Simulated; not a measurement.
Relaxed-ion elastic tensor of HgTe in space group P3_221 (No. 154; Hg on 3a, Te on 3b) in GPa (Voigt order), the unnamed program at the PBE level (PAW); density 8.08 g/cm³, 33.74 Å³ per atom.

```csv
,1,2,3,4,5,6
1,18.1,1.0,6.5,7.0,0.0,0.0
2,1.0,18.1,6.5,-7.0,0.0,0.0
3,6.5,6.5,30.2,0.0,0.0,0.0
4,7.0,-7.0,0.0,11.5,0.0,0.0
5,0.0,0.0,0.0,0.0,11.5,7.0
6,0.0,0.0,0.0,0.0,7.0,8.6
```

**Question.** Is the crystal mechanically stable?

**Answer.** Yes: the smallest eigenvalue of C is 2.9 GPa.

**Question.** Work out the Voigt, Reuss and Hill averages.

**Answer.** K_V = 10.5, K_R = 9.2, K_H = 9.8; G_V = 9.8, G_R = 5.4, G_H = 7.6 GPa.

**Question.** Give Young's modulus, Poisson's ratio, Pugh's ratio and the universal anisotropy index.

**Answer.** E = 9KG/(3K + G) = 18.1 GPa; ν = 0.19; K/G = 1.30 (brittle by the Pugh limit of 1.75); A_U = 5G_V/G_R + K_V/K_R − 6 = 4.29.

**Question.** Estimate the sound speeds and the Debye temperature.

**Answer.** v_l = √((K + 4G/3)/ρ) = 1570 m/s, v_t = √(G/ρ) = 970 m/s, mean 1070 m/s; Θ = (h/k)(3n/4πV)^(1/3) v_m = 98.6 K.

**Question.** How much does each axis shrink under pressure?

**Answer.** Linear compressibilities β_i = Σ_j S_ij (j = 1 to 3): x 48, y 48, z 13 per TPa.

The first step of the workflow began from a Materials Project structure, measured or hypothetical; the Crystallography Open Database copy checked does not list it. It is not the phase usual at ambient conditions (space group No. 216). The cell was relaxed with PBE under the symmetry of its start; of distortions, only those at the zone centre were tested. Scalar-relativistic: spin–orbit coupling is off unless named, which matters more the heavier the elements.

Potentials: the later of the program's two PAW sets.
